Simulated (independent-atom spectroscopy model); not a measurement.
Model calculation of the specular X-ray reflectivity by Parratt recursion with Névot-Croce roughness and Henke factors; no beam divergence or background; θ is the grazing angle of incidence, not 2θ. Photon energy 8047.8 eV (λ = 1.5406 Å).

Q: A film of Au lies on GaN (density 6.15 g/cm³, roughness 0.18 nm). What thickness, density and surface roughness give this curve?

(θ (°), log₁₀ R): (0.080, -0.01), (0.110, -0.02), (0.140, -0.03), (0.170, -0.03), (0.200, -0.04), (0.230, -0.04), (0.260, -0.05), (0.290, -0.06), (0.320, -0.07), (0.350, -0.08), (0.380, -0.09), (0.410, -0.11), (0.440, -0.13), (0.470, -0.17), (0.500, -0.23), (0.530, -0.36), (0.560, -0.61), (0.590, -0.80), (0.620, -1.13), (0.650, -1.10), (0.680, -1.30), (0.710, -1.68), (0.740, -1.50), (0.770, -1.53), (0.800, -1.96), (0.830, -2.12), (0.860, -1.83), (0.890, -1.90), (0.920, -2.38), (0.950, -2.60), (0.980, -2.18), (1.010, -2.16), (1.040, -2.55), (1.070, -3.19), (1.100, -2.63), (1.130, -2.42), (1.160, -2.61), (1.190, -3.33), (1.220, -3.32), (1.250, -2.77), (1.280, -2.72), (1.310, -3.09), (1.340, -4.30), (1.370, -3.36), (1.400, -2.98), (1.430, -3.04), (1.460, -3.59), (1.490, -4.93), (1.520, -3.47), (1.550, -3.21)

A: The curve was made with thickness 28.7 nm, density 17.96 g/cm³ and roughness 0.63 nm. In a fit the fringe spacing fixes the thickness, the fringe contrast, and the critical angle where the film's is the higher one, the density, and the decay at high angle the roughness. Three successive clear minima on this grid, from 1.19° to 1.49°, give λ/(2Δsin θ) ≈ 29 nm without a refraction correction.
